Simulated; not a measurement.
A starting guess for NaGa4:

```xyz
5
Lattice="-2.1150 2.1150 5.6360 2.1150 -2.1150 5.6360 2.1150 2.1150 -5.6360" Properties=species:S:1:pos:R:3 pbc="T T T"
Ga     0.0000     2.1150     2.8180
Ga     2.1150     0.0000     2.8180
Na     0.0000     0.0000     0.0000
Ga     0.0000     0.0000     4.3826
Ga     0.0000     0.0000     6.8894
```

Problem. What pressure and largest force component does plane-wave PAW r²SCAN find here?

Solution. -1.4 GPa and 0.03 eV/Å.

Problem. Cell and atoms are relaxed under the start's symmetry. What changes?

Solution. The volume shrinks by 3.0 % and the energy changes by -3 meV/atom; space group I4/mmm. Structure at the end of this first relaxation, on an 11×11×11 k-mesh:
```xyz
5
Lattice="-2.0950 2.0950 5.5736 2.0950 -2.0950 5.5736 2.0950 2.0950 -5.5736" Properties=species:S:1:pos:R:3 pbc="T T T"
Ga     0.0000     2.0950     2.7868
Ga     2.0950     0.0000     2.7868
Na     0.0000     0.0000     0.0000
Ga     0.0000     0.0000     4.3409
Ga     0.0000     0.0000     6.8063
```

The workflow started from an entry of the Crystallography Open Database (COD). Its standing as an ambient phase is unchecked. The r²SCAN relaxation kept the symmetry of its start; whether a distortion lowers the energy is not shown.

Potentials: the later of the program's two PAW sets.
